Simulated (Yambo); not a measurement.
A free-standing MoS$_{2}$ monolayer (symmetry P-6m2, slab cell 16.1 Å high); a = 3.1543 Å, b = 3.1543 Å, c = 16.1000 Å, α = 90.00°, β = 90.00°, γ = 120.00°. With the G0W0 scissor the direct gap on the mesh is 2.58 eV.

Does this run resolve the lowest exciton, and if so, what are its energy and binding? (Yambo, PBE bands; 18×18×1 mesh, 6 valence and 5 conduction bands, static screening with 38 bands and a 3 Ry block, scissor 0.80 eV, Tamm-Dancoff, stochastic integration of W near q = 0.)

No. The lowest state covers only about 4 of the 324 k points, and no second mesh confirms it, so this run can't vouch for its energy or binding. The scissor comes from a G0W0 run whose convergence isn't established. Spin-orbit splittings are left out.

Geometry relaxed with PBE+D3(BJ).
